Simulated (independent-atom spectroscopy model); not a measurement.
# TiPO₄: electron backscattering and penetration

Material: TiPO₄, density 3.567 g/cm³ (from a cell in the Crystallography Open Database). Simulated by single-scattering Monte Carlo in a thick homogeneous target (6000 tracks per energy, so values carry statistical noise): Dirac partial-wave elastic cross sections of free atoms and continuous slowing down by the Joy-Luo formula, without straggling or secondary electrons. Tracks are followed down to 3 % of the beam energy or 100 eV, whichever is larger.

Beam tilt 0° from the normal.

| beam (keV) | backscatter coefficient | mean exit energy / beam energy | depth holding 99 % of tracks (nm) | median deposition depth (nm) | radius holding 90 % of exits (nm) |
| --- | --- | --- | --- | --- | --- |
| 2 | 0.17 | 0.63 | 54 | 19 | 30 |
| 5 | 0.16 | 0.61 | 230 | 86 | 140 |
| 25 | 0.15 | 0.60 | 3600 | 1400 | 2300 |

Run: 0.78 s of CPU time on 1 thread of Intel(R) Xeon(R) Processor @ 2.60GHz (shared host), peak memory 0.87 GiB.
